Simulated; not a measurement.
# Single point on LiTh2

Cell: model LiTh2 built from the fluorite structure and then distorted, one atom being moved towards a neighbour.

Full-potential LAPW; functional PBE; scalar relativity, no spin–orbit coupling, point nucleus. k-points 2×2×2 (shift 0.5, 0.5, 0.5 mesh steps), Fermi–Dirac smearing of 0.15 eV. The mesh is coarse, so the numbers hold for this sampling and aren't converged over the zone. In metals such a mesh can move stress, forces and moments by their own size. On this fcc-type cell the shift lowers the mesh's symmetry. The run is spin-unpolarised. The cell's electron count is odd, so a run with spin could end lower. Labels count atoms in the order given.

```
Li Th
1.0
    -3.69852    0.02850    3.64295
    -0.13349    3.64877    3.53797
    -3.64359    3.69883    0.08343
Li Th
1 2
Cartesian
  -3.4961 2.6895 1.5812
  -5.4326 4.4689 3.2223
  -9.2944 8.0760 6.8443
```

| atom | Fx (eV/Å) | Fy (eV/Å) | Fz (eV/Å) |
| --- | --- | --- | --- |
| Li1 | -0.542 | -0.489 | -0.698 |
| Th2 | -0.422 | -0.672 | -0.051 |
| Th3 | 0.964 | 1.161 | 0.749 |

Stress tensor (GPa, compression positive):
```
-0.79 -0.81 -0.03
-0.81 -1.05  2.85
-0.03  2.85 -0.08
```

* All-electron E − TS, for this scheme: -1439555.895 eV
* Pressure: -0.64 GPa
* Largest force: 1.685 eV/Å
